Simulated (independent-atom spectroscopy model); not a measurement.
## X-ray fluorescence of NiO

Material: NiO, density 6.67 g/cm³ (nominal value). Calculated with the Sherman equation for a thick sample under monochromatic light: primary fluorescence only, ideal detector. Only a fixed set of main lines is modelled (Kα, Kβ; from Sc Lℓ, Lη, Lα, Lβ1-4,6,15, Lγ1-3; from Gd Mα and Mβ, which are rough), and Siegbahn partners within 80 eV are merged at their weighted mean. Lines under 1 keV or 0.3 % are left out.

Conditions: 20.216 keV photons, incidence 90°, take-off 30° from the surface.

```
energy (keV)  assignment  relative intensity  depth (μm)
       7.472    Ni Kα1,2               100.0          12
       8.265    Ni Kβ1,3                16.8          15
```

The depth is the 1/e sampling depth of each line in this geometry.

No peak is listed for O: its lines are not excited, lie outside the range or fall under the cut.
